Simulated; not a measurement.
# NaTl-type CmTl

Computed with an electronic-structure code (plane waves, PAW, 420 eV cutoff): PBEsol, scalar-relativistic, collinear spin, 8×8×8 k-mesh, Gaussian smearing of 0.05 eV; PAW files: the program's generated set soft_2.

```
CELL_PARAMETERS angstrom
0.00000 3.81053 3.81053
3.81053 0.00000 3.81053
3.81053 3.81053 0.00000
ATOMIC_POSITIONS crystal
Cm 0.75000 0.75000 0.75000
Cm 0.50000 0.50000 0.50000
Tl 0.00000 0.00000 0.00000
Tl 0.25000 0.25000 0.25000
```

The start was a prototype's sites filled with these elements, not a measured cell.

Magnetic state: ferromagnetic, site spin moments Cm 6.99 μB.

The cell is relaxed to zero pressure at this level.

Path: Γ–X–U | K–Γ–L–W–X, with Γ = (0.000, 0.000, 0.000), X = (0.500, 0.000, 0.500), U = (0.625, 0.250, 0.625), K = (0.375, 0.375, 0.750), L = (0.500, 0.500, 0.500), W = (0.500, 0.250, 0.750) in reciprocal vectors of the calculation's cell.

Levels between -3 and 4 eV from the Fermi level at the path's named points:
```tsv
point	spin	below E_F (eV)	above E_F (eV)
Γ	up	-2.38 -1.33 -1.33 -1.33 -0.51 -0.51 -0.08 -0.08 -0.08	0.95 3.79 3.79 3.79
Γ	down	-1.12 -1.12 -1.12 -0.23	0.30 0.30 0.30 0.48 0.48 0.48 0.57 0.57 0.74 0.74 0.74 0.88 0.88 0.88 0.92 0.92 0.92 1.03 2.31
X	up	-2.14 -2.14 -1.41 -1.41	0.57 0.57 1.57 1.57 2.09 2.09 3.05 3.05
X	down	-1.42 -1.42 -1.17 -1.17	0.21 0.21 0.27 0.27 0.28 0.28 0.53 0.53 0.60 0.60 0.71 0.71 0.94 0.94 2.09 2.09 3.04 3.04 3.22 3.22
U and K	up	-3.00 -1.88 -1.54	0.08 0.57 0.71 0.86 0.98 2.56 2.57 2.80 3.84
U and K	down	-2.83 -1.74 -0.57 -0.11	0.15 0.20 0.25 0.26 0.28 0.38 0.57 0.61 0.61 0.61 0.62 0.74 0.93 1.44 1.92 2.18 2.18 2.30 3.84 3.85 3.95
L	up	-2.32 -2.32 -1.79 -0.42 -0.34 -0.34	2.02 2.02 3.20 3.20 3.95
L	down	-1.91 -1.91 -1.73	0.05 0.05 0.13 0.28 0.33 0.44 0.44 0.50 0.50 0.69 0.69 0.69 0.83 0.86 1.23 1.23 1.27 3.25 3.25
W	up	-2.75 -2.75 -0.63 -0.63	0.47 0.47 1.56 1.56 2.21 2.21 3.10 3.10
W	down	-2.42 -2.42 -0.26 -0.26	0.20 0.20 0.21 0.21 0.34 0.34 0.57 0.57 0.63 0.63 0.69 0.69 1.21 1.21 2.03 2.03 2.40 2.40 3.57 3.57
```

(1) By these bands, is it a metal or an insulator, and if it has a gap, where are the band edges on this path?

Answer:

(1) A metal: bands cross the Fermi level.

Without a U the 5f levels of Cm lie too near the Fermi level, so their share of the states there, and what hangs on it, is overstated. For elements this heavy, spin–orbit coupling would shift levels and gaps; it isn't included here. The program found that the saved state from which it went on wasn't the lowest. Site moments are of spin, integrated over atomic spheres. No antiparallel order was tried.

The run behind this (4 atoms in its input, 2 SCF iterations) took 15 s on 4 threads (processor not recorded). The program was a development build.
